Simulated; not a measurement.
H2Sb:
```yaml
crystal:
  lattice:
    - [3.47778, 0.00000, 0.00000]
    - [-1.73889, 3.01184, 0.00000]
    - [0.00000, 0.00000, 29.00000]
  atoms:
    - { symbol: H, position: [0.33333, 0.66667, 0.47284] }
    - { symbol: Sb, position: [0.00000, 0.00000, 0.50000] }
    - { symbol: H, position: [0.66667, 0.33333, 0.52716] }
```
Free-standing layer in the xy plane with vacuum along z and no interaction between images.

Relaxed with r²SCAN+D4.

Problem. All from plane-wave PAW r²SCAN+D4, unless another level is named. Give the electronic character.

Solution. metallic.

Problem. Next, the gap with spin–orbit coupling?

Solution. none.

Problem. Predict the work function.

Solution. 4.62 eV.

Space group P-3m1 (1T). The layer was typed in or built on a layer type; whether it exists free-standing was not checked. Symmetry was held in the r²SCAN+D4 relaxation; its stability against distortions is not shown here. All runs are non-magnetic; with an odd number of electrons per cell (17) that forces a metal, and a magnetic state was not tried. Scalar-relativistic: spin–orbit coupling is off unless named, which matters more the heavier the elements.

Potentials: the later of the program's two PAW sets.
